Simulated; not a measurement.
KF2:
```cif
data_F4K2
_chemical_formula_sum 'K2 F4'
_space_group_name_H-M_alt 'P 1'
_space_group_IT_number 1
_cell_length_a 4.98104
_cell_length_b 4.98104
_cell_length_c 4.93441
_cell_angle_alpha 90.000
_cell_angle_beta 90.000
_cell_angle_gamma 90.000
loop_
_space_group_symop_operation_xyz
  'x, y, z'
loop_
_atom_site_label
_atom_site_type_symbol
_atom_site_fract_x
_atom_site_fract_y
_atom_site_fract_z
_atom_site_occupancy
K1 K 0.50000 0.50000 0.00000 1
K2 K 0.00000 0.00000 0.50000 1
F1 F 0.86272 0.86272 0.00000 1
F2 F 0.13728 0.13728 0.00000 1
F3 F 0.63728 0.36272 0.50000 1
F4 F 0.36272 0.63728 0.50000 1
```
The run started spin-polarised and ended ferromagnetic.

Relaxed with PBEsol.

Q: Tabulate the valence density and the electron localisation function along the shortest K–F contact (2.56 Å), the unnamed program at the PBEsol level (PAW).

A: 

```csv
distance from K (Å),density (e/Å³),ELF
0.26,4.20,0.69
0.38,3.87,0.80
0.51,3.12,0.86
0.64,2.18,0.88
0.77,1.34,0.86
0.89,0.74,0.79
1.02,0.39,0.55
1.15,0.22,0.18
1.28,0.15,0.04
1.41,0.14,0.04
1.53,0.20,0.15
1.66,0.35,0.41
1.79,0.70,0.63
1.92,1.43,0.73
2.04,3.01,0.75
2.17,5.63,0.71
2.30,9.02,0.61
```

The density is the valence pseudo-density with augmentation charge, so density and ELF within about 1 Å of a nucleus are not all-electron values.

Space group P4_2/mnm. The first step of the workflow began from a Materials Project structure, measured or hypothetical; the Crystallography Open Database copy checked does not list it. Whether it is the stable phase at ambient conditions was not checked. The cell was relaxed with PBEsol under the symmetry of its start; its stability against distortions is not shown here. Magnetic state: ferromagnetic, the only order run, not a proven ground state. No Hubbard U is applied.

Potentials: the later of the program's two PAW sets.
